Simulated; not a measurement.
Input and command of a calculation (plane waves; scalar-relativistic PAW potentials unless the input names others):

```yaml
crystal:
  lattice:
    - [4.4259702319, 0.0, 0.0]
    - [0.0, 4.4259702319, 0.0]
    - [0.0, 0.0, 6.8849416858]
  atoms:
    - { symbol: K, position: [0.5, 0.5, 0.5] }
    - { symbol: Na, position: [0.0, 0.0, 0.0] }
    - { symbol: I, position: [0.5, 0.5, 0.0] }
    - { symbol: Cl, position: [0.0, 0.0, 0.5] }
basis:
  ecutwfc: 420
kpoints:
  mp_grid: { grid: [6, 6, 4] }
hamiltonian:
  xc: pbesol
scf:
  occupations: { method: gaussian, width: 0.05 }
  NELM: 0.3
  max_iter: 50
output:
  forces: true
  eigenvalues: true
  stress: true
```

```bash
dft run input.yaml --threads 1 --pin off --max-ram 2560MiB --backend cpu --events-out ev --progress --plain --runs-dir out
```

What is wrong with this input?

The program refuses it, because of a keyword of another program (scf.NELM: not typed → 0.3). Without that key it is accepted.

Abridged log:
```
Error: YAML parse error: error: line 19 column 3: unknown field `NELM`, expected one of max_iter, algorithm, n_extra_bands, self_checks, convergence, lower_state_search, omitted_lower_state_checks, lower_solution_reach, mixing, occupations, eigensolver, initial_density, exx
  --> <input>:19:3
   |
17 | scf:
18 |   occupations: { method: gaussian, width: 0.05 }
19 |   NELM: 0.3
   |   ^ unknown field `NELM`, expected one of max_iter, algorithm, n_extra_bands, self_checks, convergence, lower_state_search, omitted_lower_state_checks, lower_solution_reach, mixing, occupations, eigensolver, initial_density, exx
20 |   max_iter: 50
21 | output:
   |
```